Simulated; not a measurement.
Unnamed-code input:

Unnamed-code input:
```yaml
crystal:
  lattice:
    - [-3.8451353212, 3.8451353212, 3.8451353212]
    - [3.8451353212, -3.8451353212, 3.8451353212]
    - [3.8451353212, 3.8451353212, -3.8451353212]
  atoms:
    - { symbol: Co, position: [0.0, 0.0, 0.5] }
    - { symbol: Co, position: [0.5, 0.5, 0.5] }
    - { symbol: Co, position: [0.0, 0.5, 0.0] }
    - { symbol: Co, position: [0.5, 0.0, 0.0] }
    - { symbol: P, position: [0.8544608156, 0.6521892676, 0.5066500832] }
    - { symbol: P, position: [0.1455391844, 0.3478107324, 0.4933499168] }
    - { symbol: P, position: [0.1455391844, 0.6521892676, 0.797728452] }
    - { symbol: P, position: [0.8544608156, 0.3478107324, 0.202271548] }
    - { symbol: P, position: [0.5066500832, 0.8544608156, 0.6521892676] }
    - { symbol: P, position: [0.4933499168, 0.1455391844, 0.3478107324] }
    - { symbol: P, position: [0.797728452, 0.1455391844, 0.6521892676] }
    - { symbol: P, position: [0.202271548, 0.8544608156, 0.3478107324] }
    - { symbol: P, position: [0.6521892676, 0.5066500832, 0.8544608156] }
    - { symbol: P, position: [0.3478107324, 0.4933499168, 0.1455391844] }
    - { symbol: P, position: [0.6521892676, 0.797728452, 0.1455391844] }
    - { symbol: P, position: [0.3478107324, 0.202271548, 0.8544608156] }
kpoints:
  mp_grid: { grid: [13, 13, 13] }
hamiltonian:
  xc: r2scan
  pseudopotentials: { kind: paw }
scf:
  occupations: { method: fermi_dirac, width: 0.1 }
elastic: { mode: relaxed_ion, stencil: two_point, amplitude: 0.005, f_tol: 0.0005 }
```

Output (shortened):

```
Pseudopotentials: kind: paw
Pseudopotential: Co, paw, valence charge 17
Pseudopotential: P, paw, valence charge 5
Functional definition: r2SCAN
Crystal: 16 atoms, lattice volume = 227.402 Å³
Basis set: ecut = 500 eV, 5775 PW (Γ), exchange–correlation on 200×200×200 points (64 copies of the dense FFT grid, shifted against one another)
Bands: 80, of which v1, the nominal top of the filled ones, is band 64 counted from 1 (63 counted from 0)
Symmetry: 24 space group operations
Space group: Im-3 (ITA 204), of the structure as read, at distance tolerance 6.1e-5 Å
k-points: 119 of 2197
PAW frozen core: Co, regenerated for the run's functional
PAW frozen core: P, regenerated for the run's functional
Initial wavefunctions: pseudopotential atomic-orbital guess
Eigensolver: davidson
Functional: x = r2scan, c = r2scan; τ floored in thin density (d = 2e-4 eV/Å³)
all-band conjugate gradients solve this SCF's bands
SCF 1 converged in 15 iterations: F = -29644.378925 eV  dr2 = 3.19e-14
relax step   1: F+E_penalty+E_count = -29644.37892527 eV  Δ(F+E_penalty+E_count) = +0.000e0 eV  max|allowed force component| = 1.456e-2 eV/Å  Δτ_max = 0.0000 Å  (15 SCF iters, accepted)
Crystal: 16 atoms, lattice volume = 227.402 Å³
Initial density: handed on by an earlier stage of this run
Initial wavefunctions: pseudopotential atomic-orbital guess (no wavefunctions were taken with the density)
SCF 2 converged in 14 iterations: F = -29644.378986 eV  dr2 = 1.05e-14
relax step   2: F+E_penalty+E_count = -29644.37898580 eV  Δ(F+E_penalty+E_count) = -6.053e-5 eV  max|allowed force component| = 6.252e-3 eV/Å  Δτ_max = 0.0005 Å  (14 SCF iters, accepted)
density extrapolation: transplant  |δρ|_rms = 5.731e-2 e/Å³  SAD shift = 1.565e-4 e/Å³
Crystal: 16 atoms, lattice volume = 227.402 Å³
Initial wavefunctions: those handed on with the density
SCF 3 converged in 11 iterations: F = -29644.379000 eV  dr2 = 2.52e-14
relax step   3: F+E_penalty+E_count = -29644.37899981 eV  Δ(F+E_penalty+E_count) = -1.401e-5 eV  max|allowed force component| = 5.462e-5 eV/Å  Δτ_max = 0.0004 Å  (11 SCF iters, accepted)
Crystal: 16 atoms, lattice volume = 227.402 Å³
the search or the solves at the SCF's close seem to have found levels that the self-consistency loop had missed (the run counts 1) …
SCF 4 converged in 11 iterations: F = -29644.379000 eV  dr2 = 1.54e-14
Crystal: 16 atoms, lattice volume = 227.402 Å³
SCF 5 converged in 2 iterations: F = -29644.379000 eV  dr2 = 7.48e-15
Crystal: 16 atoms, lattice volume = 226.265 Å³
Basis set: ecut = 500 eV, 5757 PW (Γ), exchange–correlation on 200×200×200 points (64 copies of the dense FFT grid, shifted against one another)
Symmetry: 8 space group operations
k-points: 343 of 2197
SCF 6 converged in 17 iterations: F = -29644.371893 eV  dr2 = 1.83e-14
relax step   1: F+E_penalty+E_count = -29644.37189292 eV  Δ(F+E_penalty+E_count) = +0.000e0 eV  max|allowed force component| = 7.341e-2 eV/Å  Δτ_max = 0.0000 Å  (17 SCF iters, accepted)
density extrapolation: transplant  |δρ|_rms = 5.755e-2 e/Å³  SAD shift = 1.305e-3 e/Å³
Crystal: 16 atoms, lattice volume = 226.265 Å³
SCF 7 converged in 12 iterations: F = -29644.372810 eV  dr2 = 2.98e-14
relax step   2: F+E_penalty+E_count = -29644.37281007 eV  Δ(F+E_penalty+E_count) = -9.172e-4 eV  max|allowed force component| = 1.251e-2 eV/Å  Δτ_max = 0.0035 Å  (12 SCF iters, accepted)
density extrapolation: transplant  |δρ|_rms = 5.753e-2 e/Å³  SAD shift = 1.457e-4 e/Å³
Crystal: 16 atoms, lattice volume = 226.265 Å³
SCF 8 converged in 11 iterations: F = -29644.372828 eV  dr2 = 5.31e-14
relax step   3: F+E_penalty+E_count = -29644.37282814 eV  Δ(F+E_penalty+E_count) = -1.806e-5 eV  max|allowed force component| = 4.738e-4 eV/Å  Δτ_max = 0.0005 Å  (11 SCF iters, accepted)
Crystal: 16 atoms, lattice volume = 226.265 Å³
SCF 9 converged in 2 iterations: F = -29644.372828 eV  dr2 = 8.62e-14
Crystal: 16 atoms, lattice volume = 228.539 Å³
Basis set: ecut = 500 eV, 5799 PW (Γ), exchange–correlation on 200×200×200 points (64 copies of the dense FFT grid, shifted against one another)
SCF 10 converged in 18 iterations: F = -29644.372154 eV  dr2 = 1.77e-15
relax step   1: F+E_penalty+E_count = -29644.37215374 eV  Δ(F+E_penalty+E_count) = +0.000e0 eV  max|allowed force component| = 6.824e-2 eV/Å  Δτ_max = 0.0000 Å  (18 SCF iters, accepted)
density extrapolation: transplant  |δρ|_rms = 5.709e-2 e/Å³  SAD shift = 1.065e-3 e/Å³
Crystal: 16 atoms, lattice volume = 228.539 Å³
SCF 11 converged in 13 iterations: F = -29644.373004 eV  dr2 = 2.11e-14
relax step   2: F+E_penalty+E_count = -29644.37300422 eV  Δ(F+E_penalty+E_count) = -8.505e-4 eV  max|allowed force component| = 5.550e-3 eV/Å  Δτ_max = 0.0029 Å  (13 SCF iters, accepted)
density extrapolation: transplant  |δρ|_rms = 5.710e-2 e/Å³  SAD shift = 1.098e-4 e/Å³
Crystal: 16 atoms, lattice volume = 228.539 Å³
SCF 12 converged in 11 iterations: F = -29644.373011 eV  dr2 = 6.15e-14
relax step   3: F+E_penalty+E_count = -29644.37301092 eV  Δ(F+E_penalty+E_count) = -6.698e-6 eV  max|allowed force component| = 3.112e-4 eV/Å  Δτ_max = 0.0004 Å  (11 SCF iters, accepted)
Crystal: 16 atoms, lattice volume = 228.539 Å³
SCF 13 converged in 2 iterations: F = -29644.373011 eV  dr2 = 4.58e-14
Crystal: 16 atoms, lattice volume = 227.401 Å³
Basis set: ecut = 500 eV, 5767 PW (Γ), exchange–correlation on 200×200×200 points (64 copies of the dense FFT grid, shifted against one another)
Symmetry: 4 space group operations
k-points: 595 of 2197
SCF 14 converged in 18 iterations: F = -29644.376632 eV  dr2 = 2.32e-14
relax step   1: F+E_penalty+E_count = -29644.37663180 eV  Δ(F+E_penalty+E_count) = +0.000e0 eV  max|allowed force component| = 2.839e-2 eV/Å  Δτ_max = 0.0000 Å  (18 SCF iters, accepted)
density extrapolation: transplant  |δρ|_rms = 5.732e-2 e/Å³  SAD shift = 3.696e-4 e/Å³
Crystal: 16 atoms, lattice volume = 227.401 Å³
SCF 15 converged in 13 iterations: F = -29644.376757 eV  dr2 = 2.03e-14
relax step   2: F+E_penalty+E_count = -29644.37675742 eV  Δ(F+E_penalty+E_count) = -1.256e-4 eV  max|allowed force component| = 7.066e-3 eV/Å  Δτ_max = 0.0013 Å  (13 SCF iters, accepted)
density extrapolation: transplant  |δρ|_rms = 5.732e-2 e/Å³  SAD shift = 1.637e-4 e/Å³
Crystal: 16 atoms, lattice volume = 227.401 Å³
SCF 16 converged in 12 iterations: F = -29644.376770 eV  dr2 = 2.04e-14
relax step   3: F+E_penalty+E_count = -29644.37677046 eV  Δ(F+E_penalty+E_count) = -1.304e-5 eV  max|allowed force component| = 1.059e-3 eV/Å  Δτ_max = 0.0005 Å  (12 SCF iters, accepted)
density extrapolation: transplant  |δρ|_rms = 5.732e-2 e/Å³  SAD shift = 2.468e-5 e/Å³
Crystal: 16 atoms, lattice volume = 227.401 Å³
SCF 17 converged in 11 iterations: F = -29644.376771 eV  dr2 = 2.31e-14
relax step   4: F+E_penalty+E_count = -29644.37677073 eV  Δ(F+E_penalty+E_count) = -2.700e-7 eV  max|allowed force component| = 2.616e-4 eV/Å  Δτ_max = 0.0001 Å  (11 SCF iters, accepted)
Crystal: 16 atoms, lattice volume = 227.401 Å³
SCF 18 converged in 2 iterations: F = -29644.376771 eV  dr2 = 3.97e-14
Crystal: 16 atoms, lattice volume = 227.401 Å³
SCF 19 converged in 18 iterations: F = -29644.376632 eV  dr2 = 1.75e-14
relax step   1: F+E_penalty+E_count = -29644.37663180 eV  Δ(F+E_penalty+E_count) = +0.000e0 eV  max|allowed force component| = 2.839e-2 eV/Å  Δτ_max = 0.0000 Å  (18 SCF iters, accepted)
density extrapolation: transplant  |δρ|_rms = 5.732e-2 e/Å³  SAD shift = 4.650e-4 e/Å³
Crystal: 16 atoms, lattice volume = 227.401 Å³
SCF 20 converged in 12 iterations: F = -29644.376771 eV  dr2 = 5.66e-14
relax step   2: F+E_penalty+E_count = -29644.37677053 eV  Δ(F+E_penalty+E_count) = -1.387e-4 eV  max|allowed force component| = 8.060e-4 eV/Å  Δτ_max = 0.0019 Å  (12 SCF iters, accepted)
density extrapolation: transplant  |δρ|_rms = 5.732e-2 e/Å³  SAD shift = 2.153e-5 e/Å³
Crystal: 16 atoms, lattice volume = 227.401 Å³
SCF 21 converged in 11 iterations: F = -29644.376771 eV  dr2 = 4.16e-14
relax step   3: F+E_penalty+E_count = -29644.37677074 eV  Δ(F+E_penalty+E_count) = -2.115e-7 eV  max|allowed force component| = 8.045e-5 eV/Å  Δτ_max = 0.0001 Å  (11 SCF iters, accepted)
Crystal: 16 atoms, lattice volume = 227.401 Å³
SCF 22 converged in 3 iterations: F = -29644.376771 eV  dr2 = 1.26e-14
SCF converged after 2 iterations
Free energy (F): -29644.379000 eV
Harris-Foulkes:  -29644.379000 eV  (|F-HF|=3.64e-12)
Internal energy: -29644.363316 eV  (E = F + TS)
E sigma→0 (E₀):  -29644.371158 eV
Entropy (-TS):   -0.015683 eV (-0.980 meV/atom)
Fermi energy:    11.869647 eV
--- Per-component energies (eV) ---
  E_band       = -1299.880196
  E_kinetic    = 2703.039003
  E_local      = -18003.186007  (includes V_loc(G=0)·N_el)
  E_nonlocal   = 2196.388844
  E_hartree    = 7773.600013
  E_xc         = -1351.176050
  E_vxc        = -1732.707570  (∫ρ·V_xc dr)
  E_paw        = -12993.917995  (= ΣΔE_a)
  E_vpaw       = -2107.702705  (= ΣTr[D̂ρ^β])
  E_aug_tail   = 0.000135  (compensation charges beyond the density's cutoff)
  E_vtau       = 97.088083  (kinetic-family band-sum trace: ∫τ·v_τ [+ j·A + Jᵃ·Aᵃ] dr)
  E_ewald      = -9966.840328
  E_core_change = -2.270931  (= ΣΔE_core)
  E_smearing   = -0.015683  (= −TS)
  E_closure    = 0.000000  (closes the sum)
  Σ components = -29644.379000   (vs F -29644.379000, Δ=0.00e0)
--- Forces (eV/Å), atoms counted from 1 ---
  atom   1  Co     0.00000000     0.00000000     0.00000000
  atom   2  Co     0.00000000     0.00000000     0.00000000
  atom   3  Co     0.00000000     0.00000000     0.00000000
  atom   4  Co     0.00000000     0.00000000     0.00000000
  atom   5  P      0.00001227    -0.00005463     0.00000000
  atom   6  P     -0.00001227     0.00005463     0.00000000
  atom   7  P      0.00001227     0.00005463     0.00000000
  atom   8  P     -0.00001227    -0.00005463     0.00000000
  atom   9  P      0.00000000     0.00001227    -0.00005463
  atom  10  P      0.00000000    -0.00001227     0.00005463
  atom  11  P      0.00000000     0.00001227     0.00005463
  atom  12  P      0.00000000    -0.00001227    -0.00005463
  atom  13  P     -0.00005463     0.00000000     0.00001227
  atom  14  P      0.00005463     0.00000000    -0.00001227
  atom  15  P      0.00005463     0.00000000     0.00001227
  atom  16  P     -0.00005463     0.00000000    -0.00001227
  max |Σ_I F_I| component: 1.43e-17 eV/Å
--- Stress (GPa, compression-positive) ---
        0.004670       0.000000       0.000000
        0.000000       0.004670       0.000000
        0.000000       0.000000       0.004670
  P = ⅓ Tr σ = 0.0047 GPa (0.047 kbar)
  The stress holds the Pulay correction. Without it, at fixed plane waves, as pw.x and ABINIT print it: P = -0.0456 GPa
  The stress includes an estimate of the error left by incomplete SCF convergence (largest component  0.0000 GPa …
--- Band table (eV; the first three rows and the last of 119) ---
  k-point 0: bands = ["-87.2801", "-87.2801", "-87.2801", "-87.2801", "-49.1916", "-49.1916", "-49.1916", "-49.1910", "-49.1910", "-49.1910", "-49.1905", "-49.1905", "-48.9683", "-48.9683", "-48.9683", "-48.9676", "-4.6981", "-2.1535", "-2.1535", "-0.2843", …
  k-point 1: bands = ["-87.2801", "-87.2801", "-87.2801", "-87.2801", "-49.1915", "-49.1915", "-49.1915", "-49.1910", "-49.1910", "-49.1910", "-49.1905", "-49.1905", "-48.9683", "-48.9683", "-48.9683", "-48.9676", "-4.6731", "-2.2049", "-2.1739", "-0.3212", …
  k-point 2: bands = ["-87.2801", "-87.2801", "-87.2801", "-87.2801", "-49.1915", "-49.1915", "-49.1915", "-49.1910", "-49.1910", "-49.1910", "-49.1906", "-49.1905", "-48.9683", "-48.9683", "-48.9682", "-48.9676", "-4.5987", "-2.3536", "-2.2270", "-0.4455", …
  k-point 118: bands = ["-87.2801", "-87.2801", "-87.2801", "-87.2801", "-49.1917", "-49.1917", "-49.1912", "-49.1912", "-49.1912", "-49.1906", "-49.1906", "-49.1906", "-48.9686", "-48.9679", "-48.9679", "-48.9679", "-3.3998", "-3.3539", "-2.1497", "-1.6782", …
  band table: 80 of 80 bands, residual norms ≤ 1.0e-3 eV
--- Elastic constants: 2 strain directions × 2 members + reference (group order 24) ---
  dense FFT box of the reference and of every strained cell: 50×50×50
  strains applied: 11, 23; error gains: componentwise 1.00 (the most a stress slope's error grows in a printed constant), spectral 1.73 (1 for all six strains …
  reference relaxed by the batch: 3 steps …
  largest displacement 8.4e-4 Å; the constants are those of the deck's cell at these positions:
  atoms:
    - { symbol: Co, position: [0.0, 0.0, 0.5] }
    - { symbol: Co, position: [0.5, 0.5, 0.5] }
    - { symbol: Co, position: [0.0, 0.5, 0.0] }
    - { symbol: Co, position: [0.5, 0.0, 0.0] }
    - { symbol: P, position: [0.8544705716595677, 0.6520798442456337, 0.5065504159052016] }
    - { symbol: P, position: [0.14552942834043214, 0.34792015575436624, 0.49344958409479844] }
    - { symbol: P, position: [0.14552942834043217, 0.6520798442456337, 0.7976092725860658] }
    - { symbol: P, position: [0.8544705716595677, 0.3479201557543663, 0.2023907274139341] }
    - { symbol: P, position: [0.5065504159052016, 0.8544705716595677, 0.6520798442456337] }
    - { symbol: P, position: [0.49344958409479844, 0.14552942834043214, 0.34792015575436624] }
    - { symbol: P, position: [0.797609272586066, 0.1455294283404321, 0.6520798442456337] }
    - { symbol: P, position: [0.2023907274139342, 0.854470571659568, 0.3479201557543663] }
    - { symbol: P, position: [0.6520798442456337, 0.5065504159052016, 0.8544705716595677] }
    - { symbol: P, position: [0.34792015575436624, 0.49344958409479844, 0.14552942834043214] }
    - { symbol: P, position: [0.6520798442456337, 0.7976092725860658, 0.14552942834043214] }
    - { symbol: P, position: [0.3479201557543663, 0.20239072741393407, 0.8544705716595677] }
  C = ∂σ_k/∂η_j (tension-positive GPa; Voigt order 11 22 33 23 13 12):
       342.448     64.708     64.709      0.000      0.000      0.000
        64.709    342.448     64.708      0.000      0.000      0.000
        64.708     64.709    342.448      0.000      0.000      0.000
         0.000      0.000      0.000    125.540      0.000      0.000
         0.000      0.000      0.000      0.000    125.540      0.000
         0.000      0.000      0.000      0.000      0.000    125.540
  reference stress σ⁰ (GPa):     -0.005     -0.005     -0.005      0.000      0.000      0.000
  moduli (Voigt/Reuss/Hill, GPa): K = 157.29/157.29/157.29   G = 130.87/130.55/130.71   E = 307.07   ν = 0.175
  mechanically stable: yes (min eigenvalue of sym C = 125.54 GPa)
  strain η (Voigt 11):  stress-route row diagonal C_11 = 342.45 GPa, energy-path curvature d²(F+E_count+ΔE)/dδ²/Ω₀ = 342.45 GPa
         δ    σ_11 (GPa)             F (eV)   n_scf  n_hpsi   n_pw
    -5.000e-3      -1.7410      -29644.3728281       2  230822   5768   relax 3 steps, max|allowed force component| 4.74e-4 eV/Å
     5.000e-3       1.6834      -29644.3730109       2  231616   5822   relax 3 steps, max|allowed force component| 3.11e-4 eV/Å
  strain η (Voigt 23):  stress-route row diagonal C_44 = 125.54 GPa, energy-path curvature d²(F+E_count+ΔE)/dδ²/Ω₀ = 125.55 GPa
         δ    σ_23 (GPa)             F (eV)   n_scf  n_hpsi   n_pw
    -5.000e-3      -0.6277      -29644.3767707       2  400089   5798   relax 4 steps, max|allowed force component| 2.62e-4 eV/Å
     5.000e-3       0.6277      -29644.3767707       3  552143   5798   relax 3 steps, max|allowed force component| 8.04e-5 eV/Å
```

Cost: very roughly 4 core-hours on shared cores.

The workflow started from a Materials Project entry (that database holds measured and hypothetical structures alike); the Crystallography Open Database files this formula in space group No. 204, but the cells were not matched. Its standing as an ambient phase is unchecked. The cell was relaxed with r²SCAN under the symmetry of its start; its stability against distortions is not shown here. No spin polarisation was allowed. As this level gives no gap, shear constants depend on the k-mesh and smearing (Fermi–Dirac, 0.1 eV here).

Potentials: the later of the program's two PAW sets.

The unnamed code is a plane-wave DFT program.
